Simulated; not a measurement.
This cell of NbC (rock salt) is off equilibrium:

```xyz
2
Lattice="0.0000 2.2409 2.2409 2.2409 0.0000 2.2409 2.2409 2.2409 0.0000" Properties=species:S:1:pos:R:3 pbc="T T T"
C      0.0000     0.0000     0.1800
Nb     2.2409     2.2409     2.2177
```

Level of theory: r2SCAN (plane waves to 500 eV, PAW, scalar-relativistic). k mesh 18×18×18 (Γ-centred), Fermi-Dirac smearing 0.05 eV. Stress and pressure are positive under compression. With partly filled bands, energies and forces of such displacements shift with the k mesh and the smearing. NbC is run without spin polarisation. NbC was relaxed with its symmetry unable to fall.

### Question
Predict the force on every atom, in eV/Å.

### Answer
```
atom     Fx     Fy      Fz
----  -----  -----  ------
C1    0.000  0.000  -2.262
Nb2   0.000  0.000   2.262
```

### Question
What is the stress tensor (GPa)?

### Answer
```
    0.1      0.0      0.0
    0.0      0.1      0.0
    0.0      0.0     16.2
```
The pressure, a third of the trace, is 5.5 GPa.

(A displaced cell: forces are minus the slopes of the energy, force constants its curvatures, and phonons follow from these.)
